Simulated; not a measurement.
LaGe2Ru2:
```cif
data_Ge4La2Ru4
_chemical_formula_sum 'La2 Ge4 Ru4'
_space_group_name_H-M_alt 'I4/mmm'
_space_group_IT_number 139
_space_group_name_Hall '-I 4 2'
_cell_length_a 4.32523
_cell_length_b 4.32523
_cell_length_c 10.19285
_cell_angle_alpha 90.000
_cell_angle_beta 90.000
_cell_angle_gamma 90.000
loop_
_atom_site_label
_atom_site_type_symbol
_atom_site_symmetry_multiplicity
_atom_site_Wyckoff_symbol
_atom_site_fract_x
_atom_site_fract_y
_atom_site_fract_z
_atom_site_occupancy
La1 La 2 a 0.00000 0.00000 0.00000 1
Ge1 Ge 4 e 0.00000 0.00000 0.36422 1
Ru1 Ru 4 d 0.00000 0.50000 0.25000 1
```
(The calculation used a cell of 5 atoms; values per cell refer to that cell.)

Relaxed at zero pressure with the unnamed program at the PBE level (PAW).

Problem. The volume is raised by 3 % and shape and atoms relax at that volume. What pressure results, and how do the axes share the change?

Solution. -3.1 GPa; a 0.8 %, b 0.8 %, c 1.4 %; the energy rises by 6 meV/atom.

Problem. Give the new structure.

Solution. 
Space group I4/mmm (No. 139); a = b = 4.3591 Å, c = 10.3359 Å, α = β = γ = 90.00°

```
atom  site  symmetry       x       y       z
----  ----  --------  ------  ------  ------
La      2a     4/mmm  0.0000  0.0000  0.0000
Ge      4e       4mm  0.0000  0.0000  0.3620
Ru      4d      -4m2  0.0000  0.5000  0.2500
```

The phase is kept; no other phase was compared at this pressure.

The workflow started from a Materials Project entry (that database holds measured and hypothetical structures alike); the Crystallography Open Database copy checked does not list it. Its standing as an ambient phase is unchecked. The cell was relaxed with PBE under the symmetry of its start; of distortions, only those at the zone centre were tested. The run is not spin-polarised. Spin–orbit coupling is left out wherever it is not named.

Potentials: the later of the program's two PAW sets.
